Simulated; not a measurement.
Data:

NaGa4:
```
CELL_PARAMETERS angstrom
     -2.13732     2.13732     5.66886
      2.13732    -2.13732     5.66886
      2.13732     2.13732    -5.66886
ATOMIC_POSITIONS crystal
  Ga 0.75000 0.25000 0.50000
  Ga 0.25000 0.75000 0.50000
  Na 0.00000 0.00000 0.00000
  Ga 0.38936 0.38936 0.00000
  Ga 0.61064 0.61064 0.00000
```

This is the PBE-relaxed structure.

### Question
All from PBE in a plane-wave PAW code, unless another level is named. Give the formation energy from the elements (no fitted shifts).

### Answer
-0.15 eV/atom.

### Question
Predict the density of states at the Fermi level.

### Answer
0.20 states/eV per atom (mean over ±0.08 eV).

Space group I4/mmm. The workflow started from an entry of the Crystallography Open Database (COD). Its standing as an ambient phase is unchecked. The cell was relaxed with PBE under the symmetry of its start; whether a distortion lowers the energy is not shown. The references are the lowest solids computed at this level, not always the standard phases. Spin–orbit coupling is left out wherever it is not named.

Potentials: the later of the program's two PAW sets.
